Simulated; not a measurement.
A starting guess for TiTe$_{2}$:

```xyz
3
Lattice="3.8996 0.0000 0.0000 -1.9498 3.3772 0.0000 0.0000 0.0000 6.2909" Properties=species:S:1:pos:R:3 pbc="T T T"
Ti     0.0000     0.0000     0.0000
Te     0.0000     2.2515     1.5853
Te     1.9498     1.1257     4.7056
```

Q: What pressure and largest force component does r²SCAN+D4 in a plane-wave PAW code find here?

A: 0.6 GPa and 0.48 eV/Å.

Q: Cell and atoms are relaxed under the start's symmetry. What changes?

A: The volume shrinks by 0.6 % and the energy changes by -23 meV/atom; space group P-3m1. Structure at the end of this first relaxation, on a coarse k-mesh:
```xyz
3
Lattice="3.8012 0.0000 0.0000 -1.9006 3.2919 0.0000 0.0000 0.0000 6.5818" Properties=species:S:1:pos:R:3 pbc="T T T"
Ti     0.0000     0.0000     0.0000
Te     0.0000     2.1946     1.6828
Te     1.9006     1.0973     4.8990
```

The r²SCAN+D4 relaxation kept the symmetry of its start. The run is not spin-polarised. Spin–orbit coupling is left out wherever it is not named.

Potentials: the later of the program's two PAW sets.
